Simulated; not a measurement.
Computed with DFT PBE, scalar-relativistic, plane waves, PAW. All cells share a 420 eV cutoff and Γ-centred k meshes spaced about 0.3 Å⁻¹ or finer (0.25 for metals, 2π included). No spin polarisation.

Energies over the elements count from the elements' standard structures at the same level, with no fitted energy shifts.

These are static total energies at zero pressure. The k mesh leaves some 4 meV/atom of noise in the energy of each metallic cell.

The competitors are the elements and 6 reference phases of this chemical system (from databases or known types: Al2Cu, Al3Cu, Al3Cu2, Al4Cu9, AlCu, AlCu3), relaxed at the same level; other known phases may be missing.

Task: Suggest a crystal containing Al and Cu that lies within 0.1 eV/atom of the hull of database phases or under it, and is metallic.

Result: AlCu6, space group P6_3/m (No. 176), at -0.108 eV/atom against the elements, with no gap on its mesh. Al has 12 Cu at 2.59–2.60 Å; Cu on its first site has 9 Cu at 2.57–2.60 Å and 3 Al at 2.59 Å; Cu on its second site has 11 Cu at 2.57–2.60 Å and 1 Al at 2.60 Å.

```
CELL_PARAMETERS angstrom
6.84491 0.00000 0.00000
-3.42246 5.92787 0.00000
0.00000 0.00000 4.23285
ATOMIC_POSITIONS crystal
Al 0.66667 0.33333 0.75000
Al 0.33333 0.66667 0.25000
Cu 0.37949 0.47467 0.75000
Cu 0.95361 0.19031 0.75000
Cu 0.52533 0.90482 0.75000
Cu 0.23670 0.04639 0.75000
Cu 0.09518 0.62051 0.75000
Cu 0.80969 0.76330 0.75000
Cu 0.90482 0.37949 0.25000
Cu 0.76330 0.95361 0.25000
Cu 0.47467 0.09518 0.25000
Cu 0.19031 0.23670 0.25000
Cu 0.04639 0.80969 0.25000
Cu 0.62051 0.52533 0.25000
```

The lowest competing mixture:

| phase | space group | source | share of atoms | ΔE_f (eV/atom) |
| --- | --- | --- | --- | --- |
| Cu | - | element | 0.4286 | -0.0001 |
| AlCu3 | Pmmn (No. 59) | Materials Project | 0.5714 | -0.192 |

The lowest database cell of Cu (-0.0001) lies slightly below the reference, hence the non-zero entry.

The candidate lies level with it within the noise. The candidate matches no cell in the subsets of the Crystallography Open Database and the Materials Project at hand. Other answers may fit too; this one was computed.
